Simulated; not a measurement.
### Question
Ca₄Sb₂O in space group I4/mmm (No. 139; Ca on 4e, Ca on 4c, Sb on 4e, O on 2b) is relaxed with HSE06 (plane waves, PAW). What lattice parameters of the conventional cell result?

### Answer
a = 4.686 Å, c = 16.324 Å.

### Question
Give the free coordinates with the occupied sites.

### Answer
In one choice of origin and axes:

```
atom  site  symmetry       x       y       z
----  ----  --------  ------  ------  ------
Ca      4e       4mm  0.0000  0.0000  0.3346
Ca      4c      mmm.  0.0000  0.5000  0.0000
Sb      4e       4mm  0.0000  0.0000  0.1392
O       2b     4/mmm  0.0000  0.0000  0.5000
```

### Question
Is it a metal or does it have a gap at this level?

### Answer
A gap of 1.57 eV, indirect.

The first step of the workflow began from a Materials Project structure, measured or hypothetical; the Crystallography Open Database files this formula in space group No. 139, but the cells were not matched. Its standing as an ambient phase is unchecked. Symmetry was held in the HSE06 relaxation; its stability against distortions is not shown here. The hybrid was solved on a coarse mesh, the path and, where they were found, the r²SCAN edge points; its band edges are the extreme levels among these. Spin–orbit coupling is left out wherever it is not named.

Potentials: the later of the program's two PAW sets.
